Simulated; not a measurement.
An input:

Input:
```yaml
crystal:
  lattice:
    - [5.800058959, 0.0, 0.0]
    - [-2.9000294795, 5.0229984019, 0.0]
    - [0.0, 0.0, 3.3236127608]
  atoms:
    - { symbol: Ni, position: [0.6001573615, 0.0, 0.5] }
    - { symbol: Ni, position: [0.3998426385, 0.3998426385, 0.5] }
    - { symbol: Ni, position: [0.0, 0.6001573615, 0.5] }
    - { symbol: Ni, position: [0.7407193732, 0.7407193732, 0.0] }
    - { symbol: Ni, position: [0.0, 0.2592806268, 0.0] }
    - { symbol: Ni, position: [0.2592806268, 0.0, 0.0] }
    - { symbol: P, position: [0.3333333333, 0.6666666667, 0.0] }
    - { symbol: P, position: [0.6666666667, 0.3333333333, 0.0] }
    - { symbol: P, position: [0.0, 0.0, 0.5] }
kpoints:
  mp_grid: { grid: [8, 8, 12] }
basis: { xc_grid: 2 }
hamiltonian:
  xc: pbesol
  pseudopotentials: { kind: paw }
scf:
  occupations: { method: gaussian, width: 0.05 }
relax:
  f_tol: 0.002
  max_steps: 60
  cell: { stress_tol: 0.03 }
output: { eigenvalues: true }
```

### Question
How many symmetry operations and irreducible k-points will the run report?

### Answer
12 operations, 70 of 768 k-points.

### Question
With a cutoff of 420 eV, how many plane waves at Γ?

### Answer
1931.

It took roughly 2.7 core-minutes on shared server cores.

Space group P-62m. The workflow started from a Materials Project entry (that database holds measured and hypothetical structures alike); the Crystallography Open Database files this formula in space group No. 189, but the cells were not matched. Its standing as an ambient phase is unchecked. The PBEsol relaxation kept the symmetry of its start; its stability against distortions is not shown here. No spin polarisation was allowed.

Potentials: the later of the program's two PAW sets.

The program is a plane-wave DFT code.
